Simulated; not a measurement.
In plane-wave PAW PBE, NbGa₃ in the tetragonal phase (I4/mmm; Nb on 2a, Ga on 2b, Ga on 4d) relaxes to a = 3.825 Å, c = 8.802 Å. Its formation energy from the elements is -0.30 eV/atom, with no fitted shifts.

Electronic character: metallic (no gap).

The first step of the workflow began from a Materials Project structure, measured or hypothetical; the Crystallography Open Database files this formula in space group No. 139, but the cells were not matched. Its standing as an ambient phase is unchecked. The cell was relaxed with PBE under the symmetry of its start; whether a distortion lowers the energy is not shown. The run is not spin-polarised. Axis ratios of metals converge slowly with the k-mesh, so a and c are less sure than the volume. The references are the lowest solids computed at this level, not always the standard phases. Scalar-relativistic: spin–orbit coupling is off unless named, which matters more the heavier the elements.

Potentials: the earlier of the program's two PAW sets.
